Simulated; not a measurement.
With the unnamed program at the PBEsol level (PAW), Au in the diamond structure (Fd-3m) relaxes to a = 6.027 Å. Au has 4 nearest neighbours from 2.61 Å (tetrahedral).

Electronic character: metallic (no gap). Gap from PBEsol with spin–orbit coupling: none (metallic).

An equation-of-state fit gives a bulk modulus of 68.2 GPa. The relaxed-ion elastic constants in GPa are C11 = 59.8, C12 = 72.7, C44 = -10.1. The highest mode at Γ lies at 131 cm^-1.

The start of the workflow was typed in or built on a structure type; neither database checked (COD, Materials Project) lists it. It is not the phase usual at ambient conditions (space group No. 225). Symmetry was held in the PBEsol relaxation. At this level the phase is mechanically unstable. As this level gives no gap, shear constants depend on the k-mesh and smearing (Fermi–Dirac, 0.1 eV here). As this level gives no gap, phonon frequencies hold no LO–TO term and depend on the k-mesh and smearing (Fermi–Dirac, 0.1 eV here). Spin–orbit coupling is left out wherever it is not named.

Potentials: the earlier of the program's two PAW sets. The files were generated under PBE; for other functionals the program regenerates the frozen cores, and for LDA and PBEsol the local potential too.
